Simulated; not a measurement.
Rh:
```yaml
crystal:
  lattice:
    - [0.00000, 2.71637, 2.71637]
    - [2.71637, 0.00000, 2.71637]
    - [2.71637, 2.71637, 0.00000]
  atoms:
    - { symbol: Rh, position: [0.00000, 0.00000, 0.00000] }
    - { symbol: Rh, position: [0.25000, 0.25000, 0.25000] }
```

Relaxed with PBEsol. Special points in fractions of this cell's reciprocal vectors: Γ (0.000, 0.000, 0.000); X (0.500, 0.000, 0.500); U (0.625, 0.250, 0.625); K (0.375, 0.375, 0.750); L (0.500, 0.500, 0.500); W (0.500, 0.250, 0.750).

List the band energies nearest the Fermi level at these points for plane-wave PAW PBEsol with spin–orbit coupling.

In eV from the Fermi level; about four levels below and three above (degenerate sets whole), none deeper than 8.9 eV; points with the same levels are listed once.

| k | below | above |
|---|---|---|
| Γ | -1.55 -1.55 -1.55 -1.55 -1.44 -1.44 | 0.43 0.43 0.43 0.43 |
| X | -2.16 -2.16 -2.16 -2.16 | 0.34 0.34 0.34 0.34 |
| U | -2.24 -2.24 -2.05 -2.05 | 0.47 0.47 0.70 0.70 |
| L | -0.90 -0.90 -0.86 -0.86 | 0.06 0.06 0.11 0.11 |
| W | -2.26 -2.26 -2.23 -2.23 | 0.65 0.65 0.77 0.77 |

Space group Fd-3m (diamond). The start of the workflow was typed in or built on a structure type; neither database checked (COD, Materials Project) lists it. It is not the phase usual at ambient conditions (space group No. 225). The cell was relaxed with PBEsol under the symmetry of its start. At this level the phase is mechanically unstable. The workflow began spin-polarised and lost its moments.

Potentials: the earlier of the program's two PAW sets. The files were generated under PBE; for other functionals the program regenerates the frozen cores, and for LDA and PBEsol the local potential too.
